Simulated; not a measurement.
Input:

Input:
```yaml
crystal:
  lattice:
    - [7.835215727, 0.0, 0.0]
    - [0.0, 5.0309030195, 0.0]
    - [0.0, 0.0, 9.3541959276]
  atoms:
    - { symbol: Sr, position: [0.98109822, 0.75, 0.8224738894] }
    - { symbol: Sr, position: [0.01890178, 0.25, 0.1775261106] }
    - { symbol: Sr, position: [0.51890178, 0.25, 0.3224738894] }
    - { symbol: Sr, position: [0.48109822, 0.75, 0.6775261106] }
    - { symbol: Sr, position: [0.6537138219, 0.25, 0.9218449918] }
    - { symbol: Sr, position: [0.3462861781, 0.75, 0.0781550082] }
    - { symbol: Sr, position: [0.8462861781, 0.75, 0.4218449918] }
    - { symbol: Sr, position: [0.1537138219, 0.25, 0.5781550082] }
    - { symbol: Si, position: [0.252041649, 0.25, 0.8977921825] }
    - { symbol: Si, position: [0.747958351, 0.75, 0.1022078175] }
    - { symbol: Si, position: [0.247958351, 0.75, 0.3977921825] }
    - { symbol: Si, position: [0.752041649, 0.25, 0.6022078175] }
kpoints:
  mp_grid: { grid: [4, 6, 3] }
basis: { xc_grid: 2 }
hamiltonian:
  xc: lda
  pseudopotentials: { kind: paw }
scf:
  occupations: { method: gaussian, width: 0.01 }
relax:
  f_tol: 0.002
  max_steps: 60
  cell: { stress_tol: 0.008 }
output: { eigenvalues: true }
```

Output (shortened):

```
Pseudopotential: Sr, paw, valence charge 10
Pseudopotential: Si, paw, valence charge 4
Functional definition: SPW92
Crystal: 12 atoms, lattice volume = 368.726 Å³
Basis set: ecut = 420 eV, 7221 PW (Γ), exchange–correlation on 108×72×128 points (8 copies of the dense FFT grid, shifted against one another)
Bands: 60, of which v1, the nominal top of the filled ones, is band 48 counted from 1 (47 counted from 0)
Symmetry: 8 space group operations
Space group: Pnma (ITA 62), of the structure as read, at distance tolerance 7.2e-5 Å
k-points: 24 of 72
SCF iter   1: F=—  HF=-29994.299504 eV  |F-HF|=—  |Δ(HF+E_count)|=         —  Δρ=4.51e-3  dr2=7.15e-2  ethr=1.77e-3  ⟨swp⟩=12.7  Hψ=8584  notcnv=0  defer=4
preconditioner: auto → Resta (q_TF=auto, 2.180 Å⁻¹)
SCF iter   2: F=—  HF=-29994.290239 eV  |F-HF|=—  |Δ(HF+E_count)|=   9.26e-3  Δρ=2.42e-3  dr2=1.98e-2  ethr=7.44e-5  ⟨swp⟩=3.2  Hψ=2203  notcnv=0  defer=92
SCF iter   3: F=—  HF=-29994.287021 eV  |F-HF|=—  |Δ(HF+E_count)|=   3.22e-3  Δρ=3.43e-4  dr2=5.43e-4  ethr=2.06e-5  ⟨swp⟩=3.0  Hψ=1917  notcnv=0  defer=114
SCF iter   4: F=—  HF=-29994.287080 eV  |F-HF|=—  |Δ(HF+E_count)|=   5.89e-5  Δρ=6.42e-5  dr2=1.34e-5  ethr=5.65e-7  ⟨swp⟩=2.9  Hψ=2499  notcnv=0  defer=114
SCF iter   5: F=—  HF=-29994.287496 eV  |F-HF|=—  |Δ(HF+E_count)|=   4.16e-4  Δρ=1.41e-5  dr2=7.22e-7  ethr=1.40e-8  ⟨swp⟩=2.2  Hψ=2423  notcnv=0  defer=114
SCF iter   6: F=-29994.287496 eV  HF=-29994.287496 eV  |F-HF|=5.68e-10  |Δ(HF+E_count)|=   8.24e-8  Δρ=2.73e-6  dr2=3.51e-8  ethr=1.04e-10  ⟨swp⟩=13.4  Hψ=7595  notcnv=0
SCF 1 converged in 6 iterations: F = -29994.287496 eV  dr2 = 3.51e-8
relax step   1: F+E_penalty+E_count = -29994.28749631 eV  Δ(F+E_penalty+E_count) = +0.000e0 eV  max|allowed force component| = 7.047e-3 eV/Å  Δτ_max = 0.0000 Å  P = -0.008 GPa  Ω = 368.726 Å³  (6 SCF iters, dr2 threshold 1.00e-7 eV, accepted)
Crystal: 12 atoms, lattice volume = 368.624 Å³
iter 1 solved again at ethr=1.61e-7 eV; its pass at ethr=3.10e-3 eV (dr2=1.54e-4 eV) is discarded
SCF iter   1: F=—  HF=-29994.287275 eV  |F-HF|=—  |Δ(HF+E_count)|=         —  Δρ=1.09e-4  dr2=1.02e-4  ethr=1.61e-7  ⟨swp⟩=5.1  Hψ=7767  notcnv=0
preconditioner: auto → Resta (q_TF=auto, 2.180 Å⁻¹)
SCF iter   2: F=—  HF=-29994.287260 eV  |F-HF|=—  |Δ(HF+E_count)|=   1.54e-5  Δρ=6.09e-5  dr2=2.88e-5  ethr=1.06e-7  ⟨swp⟩=1.3  Hψ=1452  notcnv=0
SCF iter   3: F=—  HF=-29994.287252 eV  |F-HF|=—  |Δ(HF+E_count)|=   7.61e-6  Δρ=9.53e-6  dr2=6.21e-7  ethr=3.00e-8  ⟨swp⟩=2.0  Hψ=1728  notcnv=0
SCF iter   4: F=—  HF=-29994.287671 eV  |F-HF|=—  |Δ(HF+E_count)|=   4.19e-4  Δρ=2.40e-6  dr2=2.87e-8  ethr=6.47e-10  ⟨swp⟩=3.1  Hψ=2783  notcnv=0
SCF iter   5: F=-29994.287671 eV  HF=-29994.287671 eV  |F-HF|=3.35e-10  |Δ(HF+E_count)|=   3.61e-9  Δρ=5.50e-7  dr2=1.21e-9  ethr=3.23e-12  ⟨swp⟩=7.9  Hψ=6581  notcnv=0
SCF 2 converged in 5 iterations: F = -29994.287671 eV  dr2 = 1.21e-9
relax step   2: F+E_penalty+E_count = -29994.28767133 eV  Δ(F+E_penalty+E_count) = -1.750e-4 eV  max|allowed force component| = 5.052e-3 eV/Å  Δτ_max = 0.0036 Å  P = -0.014 GPa  Ω = 368.624 Å³  energy of the carried Pulay correction = +6.681e-6 eV  (5 SCF …
Crystal: 12 atoms, lattice volume = 368.404 Å³
Basis set: ecut = 420 eV, 7209 PW (Γ), exchange–correlation on 108×72×128 points (8 copies of the dense FFT grid, shifted against one another)
iter 1 solved again at ethr=9.69e-8 eV; its pass at ethr=3.10e-3 eV (dr2=9.30e-5 eV) is discarded
SCF iter   1: F=—  HF=-29994.287348 eV  |F-HF|=—  |Δ(HF+E_count)|=         —  Δρ=9.44e-5  dr2=8.79e-5  ethr=9.69e-8  ⟨swp⟩=3.3  Hψ=7243  notcnv=0
preconditioner: auto → Resta (q_TF=auto, 2.180 Å⁻¹)
SCF iter   2: F=—  HF=-29994.287336 eV  |F-HF|=—  |Δ(HF+E_count)|=   1.21e-5  Δρ=5.10e-5  dr2=2.20e-5  ethr=9.16e-8  ⟨swp⟩=1.2  Hψ=1449  notcnv=0
SCF iter   3: F=—  HF=-29994.287325 eV  |F-HF|=—  |Δ(HF+E_count)|=   1.16e-5  Δρ=8.43e-6  dr2=5.09e-7  ethr=2.30e-8  ⟨swp⟩=2.0  Hψ=1726  notcnv=0
SCF iter   4: F=—  HF=-29994.287747 eV  |F-HF|=—  |Δ(HF+E_count)|=   4.22e-4  Δρ=1.91e-6  dr2=1.91e-8  ethr=5.30e-10  ⟨swp⟩=2.0  Hψ=2120  notcnv=0
SCF iter   5: F=-29994.287747 eV  HF=-29994.287747 eV  |F-HF|=2.26e-10  |Δ(HF+E_count)|=   3.49e-9  Δρ=4.85e-7  dr2=9.21e-10  ethr=1.75e-12  ⟨swp⟩=8.1  Hψ=6917  notcnv=0
SCF 3 converged in 5 iterations: F = -29994.287747 eV  dr2 = 9.21e-10
relax step   3: F+E_penalty+E_count = -29994.28774719 eV  Δ(F+E_penalty+E_count) = -7.586e-5 eV  max|allowed force component| = 2.712e-3 eV/Å  Δτ_max = 0.0028 Å  P = +0.002 GPa  Ω = 368.404 Å³  energy of the carried Pulay correction = +2.118e-5 eV  (5 SCF …
Crystal: 12 atoms, lattice volume = 368.409 Å³
Basis set: ecut = 420 eV, 7201 PW (Γ), exchange–correlation on 108×72×128 points (8 copies of the dense FFT grid, shifted against one another)
iter 1 solved again at ethr=1.16e-8 eV; its pass at ethr=3.10e-3 eV (dr2=1.12e-5 eV) is discarded
SCF iter   1: F=—  HF=-29994.287340 eV  |F-HF|=—  |Δ(HF+E_count)|=         —  Δρ=3.14e-5  dr2=1.50e-5  ethr=1.16e-8  ⟨swp⟩=3.0  Hψ=7072  notcnv=0
preconditioner: auto → Resta (q_TF=auto, 2.180 Å⁻¹)
SCF iter   2: F=—  HF=-29994.287317 eV  |F-HF|=—  |Δ(HF+E_count)|=   2.24e-5  Δρ=1.53e-5  dr2=3.21e-6  ethr=1.16e-8  ⟨swp⟩=2.0  Hψ=1693  notcnv=0
SCF iter   3: F=—  HF=-29994.287752 eV  |F-HF|=—  |Δ(HF+E_count)|=   4.35e-4  Δρ=2.35e-6  dr2=3.89e-8  ethr=3.35e-9  ⟨swp⟩=2.0  Hψ=1782  notcnv=0
SCF iter   4: F=—  HF=-29994.287752 eV  |F-HF|=—  |Δ(HF+E_count)|=   7.02e-9  Δρ=6.90e-7  dr2=2.60e-9  ethr=4.06e-11  ⟨swp⟩=3.0  Hψ=2833  notcnv=0
SCF iter   5: F=-29994.287752 eV  HF=-29994.287752 eV  |F-HF|=1.09e-11  |Δ(HF+E_count)|=  6.51e-10  Δρ=1.36e-7  dr2=7.92e-11  ethr=1.00e-12  ⟨swp⟩=6.2  Hψ=5756  notcnv=0
SCF 4 converged in 5 iterations: F = -29994.287752 eV  dr2 = 7.92e-11
relax step   4: F+E_penalty+E_count = -29994.28775182 eV  Δ(F+E_penalty+E_count) = -4.628e-6 eV  max|allowed force component| = 8.537e-4 eV/Å  Δτ_max = 0.0006 Å  P = +0.000 GPa  Ω = 368.409 Å³  energy of the carried Pulay correction = +2.086e-5 eV  (5 SCF …
Crystal: 12 atoms, lattice volume = 368.409 Å³
iter 1 solved again at ethr=1.48e-6 eV; its pass at ethr=3.10e-3 eV (dr2=1.42e-3 eV) is discarded
SCF iter   1: F=—  HF=-29994.287309 eV  |F-HF|=—  |Δ(HF+E_count)|=         —  Δρ=1.72e-6  dr2=5.77e-9  ethr=1.48e-6  ⟨swp⟩=5.5  Hψ=12571  notcnv=0
preconditioner: auto → Resta (q_TF=auto, 2.180 Å⁻¹)
SCF iter   2: F=—  HF=-29994.287731 eV  |F-HF|=—  |Δ(HF+E_count)|=   4.23e-4  Δρ=1.02e-6  dr2=1.93e-9  ethr=6.01e-12  ⟨swp⟩=5.1  Hψ=4481  notcnv=0
SCF iter   3: F=—  HF=-29994.287731 eV  |F-HF|=—  |Δ(HF+E_count)|=  8.73e-11  Δρ=7.15e-7  dr2=7.93e-10  ethr=2.02e-12  ⟨swp⟩=1.0  Hψ=1440  notcnv=0
SCF iter   4: F=—  HF=-29994.287731 eV  |F-HF|=—  |Δ(HF+E_count)|=  1.38e-10  Δρ=7.99e-8  dr2=1.71e-11  ethr=1.00e-12  ⟨swp⟩=2.2  Hψ=2399  notcnv=0
SCF iter   5: F=-29994.287731 eV  HF=-29994.287731 eV  |F-HF|=3.64e-12  |Δ(HF+E_count)|=  1.09e-11  Δρ=2.13e-8  dr2=1.77e-12  ethr=1.00e-12  ⟨swp⟩=7.7  Hψ=7040  notcnv=0
SCF 5 converged in 5 iterations: F = -29994.287731 eV  dr2 = 1.77e-12
relax step   5: F+E_penalty+E_count = -29994.28773143 eV  Δ(F+E_penalty+E_count) = +2.038e-5 eV  max|allowed force component| = 8.537e-4 eV/Å  Δτ_max = 0.0000 Å  P = +0.000 GPa  Ω = 368.409 Å³  stress off target by 3.83e-3 GPa  SCF on the basis re-selected at …
basis re-selected at this cell: Δ(F+E_penalty+E_count) = +2.038e-5 eV, ΔP =  0.000 GPa vs the last step
the relaxation is at rest under the 8 symmetry operations that the run kept from its start: a minimum is not shown …
SCF converged after 5 iterations
Stability not checked: this state was not tested for a lower state beside it, because too few of the mixer's solves of this state at the end of the SCF gave a …
Free energy (F): -29994.287731 eV
Harris-Foulkes:  -29994.287731 eV  (|F-HF|=3.64e-12)
Internal energy: -29994.287731 eV  (E = F + TS)
E sigma→0 (E₀):  -29994.287731 eV
Fermi energy:    7.304822 eV
--- Per-component energies (eV) ---
  E_band       = -776.902188
  E_kinetic    = 2121.867293
  E_local      = -5405.819324  (includes V_loc(G=0)·N_el)
  E_nonlocal   = 1758.226970
  E_hartree    = 1292.833699
  E_xc         = -1589.144671
  E_vxc        = -1479.442266  (∫ρ·V_xc dr)
  E_paw        = -22720.501458  (= ΣΔE_a)
  E_vpaw       = -357.402252  (= ΣTr[D̂ρ^β])
  E_aug_tail   = 0.000012  (compensation charges beyond the density's cutoff)
  E_ewald      = -5454.440660
  E_core_change = 2.690406  (= ΣΔE_core)
  E_smearing   =  0.000000  (= −TS)
  E_closure    =  0.000000  (closes the sum)
  Σ components = -29994.287731   (vs F -29994.287731, Δ=0.00e0)
  [band-id]    e_kinetic+e_local+e_nonlocal+2·e_hartree+e_vxc+e_vpaw+e_augmentation_tail = -776.902168   (vs E_band -776.902188, Δ=1.99e-5)
--- Forces (eV/Å), atoms counted from 1 ---
  atom   1  Sr     0.00014374     0.00000000     0.00057944
  atom   2  Sr    -0.00014374     0.00000000    -0.00057944
  atom   3  Sr    -0.00014374     0.00000000     0.00057944
  atom   4  Sr     0.00014374     0.00000000    -0.00057944
  atom   5  Sr     0.00058014     0.00000000    -0.00075179
  atom   6  Sr    -0.00058014     0.00000000     0.00075179
  atom   7  Sr    -0.00058014     0.00000000    -0.00075179
  atom   8  Sr     0.00058014     0.00000000     0.00075179
  atom   9  Si    -0.00085375     0.00000000    -0.00051392
  atom  10  Si     0.00085375     0.00000000     0.00051392
  atom  11  Si     0.00085375     0.00000000    -0.00051392
  atom  12  Si    -0.00085375     0.00000000     0.00051392
  max |Σ_I F_I| component: 1.08e-18 eV/Å
--- Stress (GPa, compression-positive) ---
        0.003834       0.000000       0.000000
        0.000000      -0.000037       0.000000
        0.000000       0.000000      -0.002611
  P = ⅓ Tr σ = 0.0004 GPa (0.004 kbar)
--- Band table (eV; the first three rows and the last of 24) ---
  k-point 0: bands = ["-28.2027", "-28.1922", "-28.1900", "-28.1833", "-27.7884", "-27.7841", "-27.7633", "-27.7624", "-10.4183", "-10.3960", "-10.3915", "-10.3675", "-10.3480", "-10.3412", "-10.3182", "-10.2795", "-10.2489", "-10.2202", "-10.2069", …
  k-point 1: bands = ["-28.2007", "-28.1961", "-28.1871", "-28.1844", "-27.7874", "-27.7852", "-27.7631", "-27.7626", "-10.4209", "-10.4065", "-10.3943", "-10.3899", "-10.3500", "-10.3086", "-10.2929", "-10.2850", "-10.2342", "-10.2225", "-10.2154", …
  k-point 2: bands = ["-28.2012", "-28.1922", "-28.1895", "-28.1836", "-27.7866", "-27.7832", "-27.7648", "-27.7644", "-10.4149", "-10.4119", "-10.3973", "-10.3753", "-10.3603", "-10.3487", "-10.3126", "-10.2862", "-10.2422", "-10.2401", "-10.2309", …
  k-point 23: bands = ["-28.1902", "-28.1902", "-28.1902", "-28.1902", "-27.7753", "-27.7753", "-27.7753", "-27.7753", "-10.4201", "-10.4201", "-10.4201", "-10.4201", "-10.3424", "-10.3424", "-10.3424", "-10.3424", "-10.2446", "-10.2446", "-10.2446", …
--- Relaxed structure (4 steps of the walk, 4 accepted, 1 SCFs on fresh bases) ---
  F+E_penalty+E_count = -29994.28773143 eV   max|allowed force component| = 8.537e-4 eV/Å   (the final SCF, on the basis selected at the relaxed cell)
  cell:  # Å, volume = 368.4090 Å³
    - [7.822425567470768, 0.0, 0.0]
    - [0.0, 5.028382691325474, 0.0]
    - [0.0, 0.0, 9.366136491305]
  atoms:
    - { symbol: Sr, position: [0.9809284862975041, 0.75, 0.8221417543448309] }
    - { symbol: Sr, position: [0.019071513702496167, 0.25, 0.177858245655169] }
    - { symbol: Sr, position: [0.519071513702496, 0.25, 0.32214175434483094] }
    - { symbol: Sr, position: [0.48092848629750384, 0.75, 0.677858245655169] }
    - { symbol: Sr, position: [0.6541916916561225, 0.25, 0.9220618565334106] }
    - { symbol: Sr, position: [0.3458083083438777, 0.75, 0.07793814346658955] }
    - { symbol: Sr, position: [0.8458083083438775, 0.75, 0.4220618565334105] }
    - { symbol: Sr, position: [0.15419169165612234, 0.25, 0.5779381434665894] }
    - { symbol: Si, position: [0.2515609169494313, 0.25, 0.8974821976142] }
    - { symbol: Si, position: [0.7484390830505686, 0.75, 0.10251780238580005] }
    - { symbol: Si, position: [0.2484390830505687, 0.75, 0.3974821976142] }
    - { symbol: Si, position: [0.7515609169494314, 0.25, 0.6025178023857999] }
```

Cost: around 4 core-minutes (rough) on shared cores.

The workflow started from a Materials Project entry (that database holds measured and hypothetical structures alike); the Crystallography Open Database files this formula in space group No. 62, but the cells were not matched. Whether it is the stable phase at ambient conditions was not checked. Symmetry was held in the LDA relaxation; whether a distortion lowers the energy is not shown. Spin–orbit coupling is left out wherever it is not named.

Potentials: the later of the program's two PAW sets.

The program is a plane-wave DFT code.
